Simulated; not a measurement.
The start is a relaxed ZnCu cell displaced along its unstable phonon at q = (½, ½, 0) of its primitive reciprocal cell (87i cm⁻¹), largest move 0.15 Å. The cell and all atomic positions are relaxed at zero pressure with PBE (plane waves to 420 eV, PAW, scalar-relativistic). The first steps use a coarse 7×14×14 k-mesh.

The start:
```yaml
crystal:
  lattice:
    - [-2.57068, 4.36445, 5.15193]
    - [0.00000, 0.00000, 5.15193]
    - [1.28534, 2.18222, -2.57596]
  atoms:
    - { symbol: Cu, position: [0.00000, 0.02784, 0.00000] }
    - { symbol: Cu, position: [0.50000, 0.97216, 0.00000] }
    - { symbol: Zn, position: [0.00000, 0.52912, 0.00000] }
    - { symbol: Zn, position: [0.50000, 0.47088, 0.00000] }
```

### Question
Which atoms feel the largest initial force, and how large is it?

### Answer
0.23 eV/Å, on Zn3, Zn4 (atoms numbered as listed).

### Question
How does the volume change?

### Answer
-9.8 %, from 14.45 to 13.04 Å³/atom.

### Question
Is the parent structure recovered?

### Answer
It does not go back: it reaches I4₁/amd (No. 141), 0.21 eV/atom below the parent.

### Question
How do the shortest distances between atoms change?

### Answer
The closest pairs of elements (up to four, under 3.6 Å), start → end: Cu–Zn 2.53 → 2.59 Å; Cu–Cu 2.59 → 2.67 Å; Zn–Zn 2.59 → 2.67 Å.

### Question
Is the relaxed structure metallic? Give its gap.

### Answer
Zero (metallic).

### Question
What does it relax into? Give the structure.

### Answer

Space group I4₁/amd, origin choice 1 (No. 141); a = 3.6569 Å, b = 3.6569 Å, c = 7.8008 Å, α = 90.00°, β = 90.00°, γ = 90.00°

```tsv
atom	site	symmetry	x	y	z
Cu	4a	-4m2	0.0000	0.0000	0.0000
Zn	4b	-4m2	0.0000	0.0000	0.5000
```
(The calculation used a cell of 4 atoms; values per cell refer to that cell.)

Final values are on a 18×18×18 k-mesh of the relaxed cell. No spin polarisation in the result.

The run could not lose the symmetry of its start: the end is stationary, and may be a saddle point rather than a minimum.

The relaxed structure here is a generated cell of ZnCu: the first start was made by placing the elements on the sites of a structure type, and the end was not matched to a known phase here, so it may be hypothetical. Known forms of ZnCu include space group No. 221.
